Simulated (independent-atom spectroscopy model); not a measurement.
# X-ray reflectivity of GaAs / MgO

Calculated: specular X-ray reflectivity by Parratt recursion with Névot-Croce roughness and Henke factors; no beam divergence or background; θ is the grazing angle of incidence, not 2θ. Photon energy 8047.8 eV; layers from the top.

```tsv
layer	density (g/cm³)	thickness (nm)	roughness of its top (nm)
GaAs	4.97	7.28	0.65
MgO	3.58	substrate	0.15
```

```
θ (°)  log₁₀ R
  0.1    -0.01
 0.15    -0.02
  0.2    -0.02
 0.25    -0.04
  0.3    -0.56
 0.35    -0.96
  0.4    -1.28
 0.45    -1.58
  0.5    -1.88
 0.55    -2.19
  0.6    -2.49
 0.65    -2.76
  0.7    -2.95
 0.75    -3.05
  0.8    -3.10
 0.85    -3.15
  0.9    -3.22
 0.95    -3.31
    1    -3.44
 1.05    -3.61
  1.1    -3.81
 1.15    -4.05
  1.2    -4.31
 1.25    -4.52
  1.3    -4.61
 1.35    -4.59
  1.4    -4.55
 1.45    -4.53
  1.5    -4.56
 1.55    -4.63
  1.6    -4.75
 1.65    -4.92
  1.7    -5.16
 1.75    -5.49
  1.8    -5.94
 1.85    -6.43
  1.9    -6.30
 1.95    -5.97
    2    -5.78
 2.05    -5.69
  2.1    -5.68
 2.15    -5.73
  2.2    -5.83
 2.25    -6.00
  2.3    -6.24
 2.35    -6.58
  2.4    -7.03
 2.45    -7.33
  2.5    -7.09
 2.55    -6.81
```

The reflectivity stays below one half from 0.3° on. Away from its ends the grid shows 3 minima deeper than 0.02 in log₁₀ R, and log₁₀ R is -6.8 at 2.55°.
